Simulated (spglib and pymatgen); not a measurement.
**Zn(GaS$_{2}$)$_{2}$: one structure**

```
Zn(GaS2)2
1.0
   -2.65450     2.65450     5.20773
    2.65450    -2.65450     5.20773
    2.65450     2.65450    -5.20773
Zn Ga S
1 2 4
Direct
  0.25000   0.75000   0.50000
  0.00000   0.00000   0.00000
  0.75000   0.25000   0.50000
  0.37901   0.37047   0.50968
  0.62953   0.13921   0.00854
  0.86079   0.86933   0.49032
  0.13067   0.62099   0.99146
```

Question: Give the reciprocal lattice vectors (with 2π) and the volume of the Brillouin zone.

Answer: rows in 1/Å:
```
0.0000  1.1835  0.6033
1.1835  0.0000  0.6033
1.1835  1.1835  0.0000
```

Zone volume 1.690 Å⁻³.

Question: How many irreducible k-points remain of a Γ-centred 12×12×12 mesh, with time reversal?

Answer: 242 of 1728.

The structure is the DFT-relaxed one (GGA, GGA+U or r2SCAN) of Materials Project entry mp-5350. Analysis: spglib and pymatgen, 0.01 Å.
